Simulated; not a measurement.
AgI:
```yaml
crystal:
  lattice:
    - [0.00000, 3.28826, 3.28826]
    - [3.28826, 0.00000, 3.28826]
    - [3.28826, 3.28826, 0.00000]
  atoms:
    - { symbol: Ag, position: [0.75000, 0.75000, 0.75000] }
    - { symbol: I, position: [0.00000, 0.00000, 0.00000] }
```

The unnamed program at the r²SCAN level (PAW) gives a gap of 1.82 eV without spin–orbit coupling, maximum at Γ, minimum at Γ.

What happens when spin–orbit coupling is switched on?

The gap falls by 0.22 eV, to 1.60 eV; maximum on the K–Γ line, 97 % of the way from K, minimum at Γ.

How large is the spin–orbit splitting of the valence top at Γ?

The fourfold level lies 0.61 eV above the split-off pair.

Space group F-43m (zinc blende). The cell was relaxed with r²SCAN under the symmetry of its start; phonons on a q-mesh show no instability. The run is not spin-polarised.

Potentials: the later of the program's two PAW sets.
